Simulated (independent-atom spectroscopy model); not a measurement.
## Photoelectron survey of Ti₂GeC

Material: Ti₂GeC, density 5.62 g/cm³ (from a DFT-relaxed cell). Simulated survey. Each area is atoms × Dirac-Hartree-Slater cross section × dipole angular factor (unpolarised light) × TPP-2M mean free path, with flat transmission and tabulated elemental binding energies, so there are no chemical shifts. The TPP-2M gap parameter is set to 0, which shortens the paths if the solid is an insulator. Listed are full shells bound by more than 14 eV, with kinetic energy above 150 eV and area above 1 % of the strongest (a doublet is listed only if both partners pass the cuts on binding and kinetic energy, and then whole if its stronger partner passes 1 %); Auger lines and the 2s levels of N, O and F are left out, and shallow levels are bands in real solids.

Input settings:

```yaml
task: "xps"
elements: ["Ti", "Ge", "C"]
counts: [2, 1, 1]
density: 5.62   # g/cm^3
photon_energy: 1486.7   # eV
source_analyser_angle: 54.7   # deg
valence_electrons: 16
tpp_gap_parameter: 0.0   # eV
```

Conditions: photon energy 1486.7 eV, 54.7° between source and analyser.

| binding energy (eV) | assignment | relative intensity |
| --- | --- | --- |
| 29.2 | Ge 3d5/2 | 10.7 |
| 29.8 | Ge 3d3/2 | 7.3 |
| 32.6 | Ti 3p | 20.6 |
| 58.7 | Ti 3s | 11.9 |
| 120.8 | Ge 3p3/2 | 29.0 |
| 124.9 | Ge 3p1/2 | 15.1 |
| 180.1 | Ge 3s | 14.5 |
| 284.2 | C 1s | 10.9 |
| 453.8 | Ti 2p3/2 | 100.0 |
| 460.2 | Ti 2p1/2 | 51.4 |
| 560.9 | Ti 2s | 59.3 |
| 1217.0 | Ge 2p3/2 | 92.5 |
| 1248.1 | Ge 2p1/2 | 44.4 |

**Question.** How do the shares of the listed intensity compare with the atomic fractions?

**Answer.** Ti: 52.0 % of the intensity, 50.0 % of the atoms; Ge: 45.7 % of the intensity, 25.0 % of the atoms; C: 2.3 % of the intensity, 25.0 % of the atoms. Subshell cross sections and mean free paths differ from peak to peak.
